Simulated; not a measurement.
Sb₂Se₃: Sb-121 NMR of the central transition

Cell: a COD entry, ions relaxed with PBE at fixed cell.

```xyz
20
Lattice="11.7700 0.0000 0.0000 0.0000 3.9620 0.0000 0.0000 0.0000 11.6200" Properties=species:S:1:pos:R:3 pbc="T T T"
Sb    0.3010    0.9905    3.8154
Sb   11.4690    2.9715    7.8046
Sb    5.5840    2.9715    9.6254
Sb    6.1860    0.9905    1.9946
Sb    1.7512    2.9715    0.4538
Sb   10.0188    0.9905   11.1662
Sb    4.1338    0.9905    6.2638
Sb    7.6362    2.9715    5.3562
Se    0.6518    0.9905   10.0971
Se   11.1182    2.9715    1.5229
Se    5.2332    2.9715    4.2871
Se    6.5368    0.9905    7.3329
Se    1.5172    2.9715    5.1999
Se   10.2528    0.9905    6.4201
Se    4.3678    0.9905   11.0099
Se    7.4022    2.9715    0.6101
Se    2.5324    0.9905    2.2746
Se    9.2376    2.9715    9.3454
Se    3.3526    2.9715    8.0846
Se    8.4174    0.9905    3.5354
```

Atoms are numbered from 1 in the order listed; like atoms form one site, named after its first atom.

Level of theory: DFT, PBE, plane waves and PAW, scalar-relativistic, 420 eV cutoff, Γ-centred 3×7×3 k-points, Fermi–Dirac smearing 0.02 eV.

Sb-121 has I = 5/2 and Q = -543.0 mb (Pyykkö 2018); at 21.1 T its Larmor frequency is ν₀ = 216.4 MHz (from the bare nuclear moment; shielding lowers the observed one by a per cent or two). Only the quadrupole interaction is simulated: positions count from each site's isotropic chemical shift, and shift anisotropy, dipolar and J coupling are left out.

The Sb sites: Sb1 (atoms 1, 2, 3, 4; 3 Se at 2.71 Å; also 3 Se at 3.18 Å); Sb5 (atoms 5, 6, 7, 8; 3 Se at 2.63–2.80 Å; also 4 Se at 3.01–3.45 Å).

Fitted components of the simulated spectrum:

```json
{"component": "A", "|C_Q| (MHz)": "137", "η": "0.50"}
{"component": "B", "|C_Q| (MHz)": "180", "η": "0.02"}
```

Task: Which site most likely gives which component?

Result: By the calculation, A is Sb1, B is Sb5. At Sb1 V_zz stands upright on the plane through its three neighbours (within 11°). Like point charges on the first shell alone (each adding as 1/d³) would put Sb1 above Sb5: the covalent part of each bond and the atoms beyond the first shell count as well.

Without spin–orbit coupling (the program notes it for Sb) the gradients can shift by some per cent, and by up to a factor of two, as the program warns. With these PAW files V_zz is typically within 2 to 3 % of all-electron values, but misses above 10 % occur on Sb.

The relaxation (5 steps) took 9.8 min of wall time (19 min of CPU time) and 2.2 GiB at its peak, on 2 threads of Arm Neoverse N1 (aarch64; 36 cores open to the job, memory cap 5.0 GiB, no GPU), a shared host with a load of 1.0 a core.
